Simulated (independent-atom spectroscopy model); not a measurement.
PrSiOs₂C: neutron scattering length density

Material: PrSiOs₂C, density 11.62 g/cm³ (from a DFT-relaxed cell). Computed from tabulated neutron scattering lengths and cross sections; absorption goes as the wavelength, and magnetic scattering is left out.

Wavelength 1.54 Å.

```
Scattering length density                                : 4.58 × 10⁻⁶ Å⁻²
Critical q                                               : 0.0152 Å⁻¹
Absorption coefficient                                   : 0.466 cm⁻¹
Incoherent coefficient                                   : 0.00773 cm⁻¹
N × coherent cross section (no crystal structure)        : 0.488 cm⁻¹
1/e length, absorption and incoherent                    : 21.1 mm
X-ray scattering length density at Cu Kα (rₑNΣf₁, Henke) : 77.1 × 10⁻⁶ Å⁻²
```
